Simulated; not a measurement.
# Formation energy of RaMg3 in the BiF3-type structure

Method: PBEsol, scalar-relativistic; no spin polarisation; PAW, 600 eV, 8×8×8 k-mesh, Gaussian smearing of 0.05 eV; PAW files: the program's generated set soft_2.

The start was a prototype's sites filled with these elements, not a measured cell.

Symmetry: Fm-3m, No. 225, cubic system. Conventional cell: a = 7.932 Å, b = 7.932 Å, c = 7.932 Å, α = 90.00°, β = 90.00°, γ = 90.00°. Ra (site symmetry m-3m) has 8 Mg at 3.43 Å as nearest neighbours. Around Mg (site symmetry m-3m) lie 8 Mg at 3.43 Å. Mg (site symmetry -43m) has 4 Ra at 3.43 Å and 4 Mg at 3.43 Å as nearest neighbours. (Shells end 15 % past the nearest neighbour.)

The elements were computed in their standard states with the same datasets, cutoff and functional (metals past bismuth relaxed, though not below 94.5 % of their measured volumes, the rest of the way estimated from pressure and bulk modulus). Total energies depend on the potentials used, so only differences within one code and one set of settings carry meaning.

Energy of the relaxed cell (4 atoms, smearing extrapolated to zero): -20921.243 eV. Elements, in eV/atom: Ra -15185.392, Mg -1912.049.

Question: What is the formation energy?

Answer: [-20921.243 − (1 × -15185.392 + 3 × -1912.049)] / 4 = 0.07 eV/atom, or 7 kJ per mole of atoms.

The value is for 0 K, without zero-point energy. A positive value means that this structure is unstable even against the elements at this level.

No spin–orbit coupling, a notable omission for heavy elements.

Cost: 5 of the runs behind this (PBEsol single point; inputs of 4 atoms) took 3 to 15 s of wall time each (median 3.4 s), on 4 threads (processor not recorded). The program was a development build.
